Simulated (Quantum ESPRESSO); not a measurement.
**¹¹⁹Sn Mössbauer quadrupole splitting in CsSnI$_{3}$**

```xyz
10
Lattice="8.6604 0.0000 0.0000 0.0000 8.6604 0.0000 0.0000 0.0000 6.3612" Properties=species:S:1:pos:R:3 pbc="T T T"
Cs     0.0000     4.3302     0.0000
Cs     4.3302     0.0000     0.0000
Sn     4.3302     4.3302     3.1806
Sn     0.0000     0.0000     3.1806
I      6.9854     6.0052     3.1806
I      1.6750     2.6552     3.1806
I      2.6552     6.9854     3.1806
I      6.0052     1.6750     3.1806
I      4.3302     4.3302     0.0000
I      0.0000     0.0000     0.0000
```
The geometry is a computed Materials Project entry, not a measured one. It is CsSnI3 in P4/mbm; whether this form has been observed was not checked. Stability against distortions was not tested.

Cores are frozen. Cs, Sn, I had no test against all-electron runs. Spin–orbit coupling is left out, a limit on Cs, Sn, I.

Which quadrupole splittings follow from the PAW reconstruction of the field gradient on a scalar-relativistic PBE ground state (a modified build of Quantum ESPRESSO, JTH datasets) (20 Ha, k-mesh 3×3×4 through Γ), with |Q| = 0.132 barn for the excited I = 3/2 Mössbauer level and E_γ = 23.875 keV? Use Δ = ½|eQVzz|(1 + η²/3)^½ c/E_γ, as seen without magnetic splitting.


```tsv
site	Vzz (10²¹ V/m²)	η	Δ (mm/s)
Sn (atoms 3, 4)	2.46	0.00	0.20
```
